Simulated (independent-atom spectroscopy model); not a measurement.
X-ray reflectivity of C / GaP / GaN

Simulated: specular X-ray reflectivity by Parratt recursion with Névot-Croce roughness and Henke factors; no beam divergence or background; θ is the grazing angle of incidence, not 2θ. Photon energy 10000 eV; layers from the top.

| layer | density (g/cm³) | thickness (nm) | roughness of its top (nm) |
| --- | --- | --- | --- |
| C | 2.03 | 37.7 | 0.79 |
| GaP | 3.57 | 6.5 | 0.95 |
| GaN | 6.15 | substrate | 0.63 |

(θ (°), log₁₀ R): (0.070, 0.00), (0.090, 0.00), (0.110, 0.00), (0.130, 0.00), (0.150, 0.00), (0.170, -0.01), (0.190, -0.03), (0.210, -0.03), (0.230, -0.07), (0.250, -0.07), (0.270, -0.78), (0.290, -1.10), (0.310, -1.49), (0.330, -3.30), (0.350, -2.00), (0.370, -1.99), (0.390, -3.02), (0.410, -2.61), (0.430, -2.18), (0.450, -2.47), (0.470, -3.57), (0.490, -2.64), (0.510, -2.43), (0.530, -2.80), (0.550, -3.65), (0.570, -2.90), (0.590, -2.75), (0.610, -3.14), (0.630, -4.06), (0.650, -3.27), (0.670, -3.13), (0.690, -3.56), (0.710, -4.82), (0.730, -3.69), (0.750, -3.57), (0.770, -4.10), (0.790, -5.27), (0.810, -4.00), (0.830, -3.98), (0.850, -4.75), (0.870, -4.86), (0.890, -4.15), (0.910, -4.23), (0.930, -5.16), (0.950, -4.78), (0.970, -4.26), (0.990, -4.37), (1.010, -5.15), (1.030, -4.89), (1.050, -4.44), (1.070, -4.54), (1.090, -5.22), (1.110, -5.14), (1.130, -4.69), (1.150, -4.78), (1.170, -5.43), (1.190, -5.47), (1.210, -5.00), (1.230, -5.08), (1.250, -5.77)

The reflectivity stays below one half from 0.27° on. Away from its ends the grid shows 12 minima deeper than 0.02 in log₁₀ R, and log₁₀ R is -5.8 at 1.25°.
